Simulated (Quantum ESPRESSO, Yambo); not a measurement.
# MoSe2 monolayer under biaxial strain

```
MoSe2
1.0
    3.26840     0.00000     0.00000
   -1.63420     2.83052     0.00000
    0.00000     0.00000    16.30000
Se Mo
2 1
Direct
  0.00000   0.00000   0.89797
  0.00000   0.00000   0.10203
  0.33333   0.66667   0.00000
```

A free-standing MoSe$_{2}$ monolayer (symmetry P-6m2, slab cell 16.3 Å high) under biaxial strain (in the plane), counted from the cell relaxed with PBEsol, atoms relaxed at each step. PBEsol (pw.x of Quantum ESPRESSO, ONCV potentials, without SOC); G0W0 and BSE in Yambo (6×6×1 Γ-centred k mesh, bands 12 to 114 and a 7 Ry block in the screening, 114 bands in G with the Bruneval-Gonze terminator, plasmon pole fitted at 27.2 eV, slab-truncated Coulomb interaction, stochastic integration of W near q = 0; BSE 18×18×1 mesh, 6 valence and 4 conduction bands, static screening with 52 bands and a 3 Ry block, scissor from each state's G0W0).

```json
[
 {"strain (%)": "-3", "PBEsol gap (eV)": "1.45", "kind": "indirect", "G0W0 direct gap (eV)": "2.70 at K", "lowest vertical BSE state (eV)": "not resolved", "RPA α (Å) along x": "8.13"},
 {"strain (%)": "-1.5", "PBEsol gap (eV)": "1.54", "kind": "indirect", "G0W0 direct gap (eV)": "2.53 at K", "lowest vertical BSE state (eV)": "not resolved", "RPA α (Å) along x": "8.06"},
 {"strain (%)": "0", "PBEsol gap (eV)": "1.58", "kind": "direct", "G0W0 direct gap (eV)": "2.35 at K", "lowest vertical BSE state (eV)": "not resolved", "RPA α (Å) along x": "8.10"},
 {"strain (%)": "+1.5", "PBEsol gap (eV)": "1.43", "kind": "direct", "G0W0 direct gap (eV)": "2.18 at K", "lowest vertical BSE state (eV)": "not resolved", "RPA α (Å) along x": "–"},
 {"strain (%)": "+3", "PBEsol gap (eV)": "1.28", "kind": "near tie", "G0W0 direct gap (eV)": "2.02 at K", "lowest vertical BSE state (eV)": "not resolved", "RPA α (Å) along x": "–"},
 {"strain (%)": "+5", "PBEsol gap (eV)": "0.90", "kind": "indirect", "G0W0 direct gap (eV)": "1.82 at K", "lowest vertical BSE state (eV)": "not resolved", "RPA α (Å) along x": "–"}
]
```

Between -1.5 % and +1.5 % the direct gap at K moves by -110 meV per % in PBEsol; the block changes size in that range, so no G0W0 slope is given.

Between -1.5 % and +0 % the PBEsol gap turns from indirect to direct; between +1.5 % and +5 % the PBEsol gap turns from direct to indirect. GW, BSE and RPA settings are held fixed; their convergence isn't established. «Near tie»: competing band extrema lie within 0.03 eV. Strains are linear. The screening block changes size along the series (321 vectors at -3 %, 333 vectors at -1.5 %, 343 vectors at +0 %, 345 vectors at +1.5 %, 345 vectors at +3 %, 345 vectors at +5 %), which puts steps into the G0W0 values. Spin-orbit splittings are left out.

The standard potential for Se keeps a d shell in the valence without the s and p states of that shell. In tests on such compounds this moved G0W0 gaps by up to about 0.9 eV, so absolute quasiparticle energies here are unreliable; differences between settings are what counts.
